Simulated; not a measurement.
LiCl (rock salt, Fm-3m) under volume change, DFT-PBE with PAW potentials, scaled uniformly.

| V (Å³/atom) | E − E(relaxed) (meV/atom) | P (GPa) | gap on the k-mesh (eV) |
|---|---|---|---|
| 15.540 | 16.2 | 3.68 | 6.83 |
| 16.052 | 6.8 | 2.25 | 6.62 |
| 16.564 | 1.6 | 1.04 | 6.43 |
| 17.077 | 0.0 | 0.00 | 6.26 |
| 17.589 | 1.4 | -0.88 | 6.10 |
| 18.101 | 5.5 | -1.63 | 5.95 |
| 18.613 | 11.8 | -2.27 | 5.80 |

**Question.** What does a third-order Birch–Murnaghan fit give for V₀, B₀ and B′?

**Answer.** V₀ = 17.08 Å³/atom, B₀ = 31.8 GPa, B′ = 4.3.

**Question.** How does the gap respond to pressure near equilibrium?

**Answer.** dE_g/d ln V ≈ -5.6 eV, so dE_g/dP = −(dE_g/d ln V)/B₀ ≈ 180 meV/GPa (for the gap sampled on this mesh).

Symmetry was held in the PBE relaxation.

Potentials: the later of the program's two PAW sets.
